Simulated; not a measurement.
## ZrO₂, first-principles data

ZrO₂:
Space group P4₂/nmc, origin choice 1 (No. 137); a = b = 3.6210 Å, c = 5.2828 Å, α = β = γ = 90.00°

```tsv
atom	site	symmetry	x	y	z
Zr	2a	-4m2	0.0000	0.0000	0.0000
O	4d	2mm.	0.5000	0.0000	0.1928
```

Space group P4_2/nmc (No. 137); conventional cell a = b = 3.6210 Å, c = 5.2828 Å, α = β = γ = 90.00°.

Method: PBE in a plane-wave PAW code. The cell and atoms are relaxed at this level. Other levels are named where they apply.

**Cell and energy**

- Volume per atom = 11.54 Å³
- Density = 5.91 g/cm³
- Formation energy from the elements (no fitted shifts) = -3.37 eV/atom

**Electronic structure**

Band gap: 4.03 eV (indirect)
Valence-band maximum: on the M–Γ line, 54 % of the way from M
Conduction-band minimum: at Γ
Smallest direct gap on the standard path: 4.13 eV
Electron effective mass: 0.61, 0.61, 2.3 mₑ (principal values)
Electron effective mass with spin–orbit coupling: 0.61, 0.61, 2.3 mₑ (principal values)
Hole effective mass: 0.72, 2.1, 8.4 mₑ (principal values)
Hole effective mass with spin–orbit coupling: 0.73, 2.1, 7.6 mₑ (principal values)
HSE06 gap on the PBE cell: 5.68 eV
Gap with spin–orbit coupling: 4.04 eV

**Mechanics**

* **Bulk modulus (Birch–Murnaghan fit)**: 153 GPa
* **Pressure derivative B′**: 6.4

**Charges**

- Bader charges = Zr +2.61, O -1.30 e

This is a known high-temperature phase of the composition, computed here at zero pressure and temperature. Symmetry was held in the PBE relaxation; its stability against distortions is not shown here. No spin polarisation was allowed. The references are the lowest solids computed at this level, not always the standard phases (solids in place of the gases). Scalar-relativistic: spin–orbit coupling is off unless named, which matters more the heavier the elements.

Potentials: the later of the program's two PAW sets.
